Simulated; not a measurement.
BaF₂ in space group P6_3/mmc (No. 194; Ba on 2c, F on 2a, F on 2d) under volume change, plane-wave PAW HSE06, shape and atoms relaxed at each volume.

```csv
V (Å³/atom),E − E(relaxed) (meV/atom),P (GPa),gap on the k-mesh (eV)
15.653,26.0,6.05,7.98
16.169,10.6,3.57,8.04
16.685,2.5,1.58,8.11
17.201,0.0,0.01,8.18
17.717,2.1,-1.24,8.03
18.233,7.7,-2.21,7.87
18.749,16.0,-2.98,7.72
```

Question: What does a third-order Birch–Murnaghan fit give for V₀, B₀ and B′?

Answer: V₀ = 17.20 Å³/atom, B₀ = 46.6 GPa, B′ = 6.8.

The first step of the workflow began from a Materials Project structure, measured or hypothetical; the Crystallography Open Database copy checked does not list it. It is not the phase usual at ambient conditions (space group No. 225). Symmetry was held in the HSE06 relaxation; its stability against distortions is not shown here. Spin–orbit coupling is left out wherever it is not named.

Potentials: the later of the program's two PAW sets.
